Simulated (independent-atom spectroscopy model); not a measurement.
Simulated: angle-resolved photoelectron peak ratio of a uniform film on a substrate, with effective attenuation lengths from TPP-2M inelastic mean free paths (nominal band gaps) corrected for elastic scattering by the single-scattering albedo, Dirac-Hartree-Slater cross sections, magic-angle geometry in the dipole approximation. Angles are from the surface normal. Film ZrN (6.73 g/cm³) on GaAs (5.32 g/cm³), photon energy 1486.7 eV, peaks Zr 3p3/2 (film) and Ga 2p3/2 (substrate).

Attenuation lengths: 1.68 nm for the film peak in the film, 0.685 nm for the substrate peak in the film and 0.826 nm in the substrate.

Problem. The model is R = R∞·[1 − exp(−d/(L_f cos θ))]/exp(−d/(L_s cos θ)), with L_f and L_s the lengths of the film and substrate peaks in the film, and R∞ = 0.8561 the ratio of the two bulk signals. How thick is the film?

| emission angle (°) | film/substrate ratio |
| --- | --- |
| 0 | 6.51 |
| 10 | 6.83 |
| 20 | 7.91 |
| 30 | 10.4 |
| 40 | 16.0 |
| 45 | 21.8 |
| 50 | 32.2 |
| 55 | 53.7 |

Solution. d = 1.7 nm. At normal emission 1 − exp(−d/L_f) = 0.636 and exp(−d/L_s) = 0.0836, which gives R ≈ 6.51.
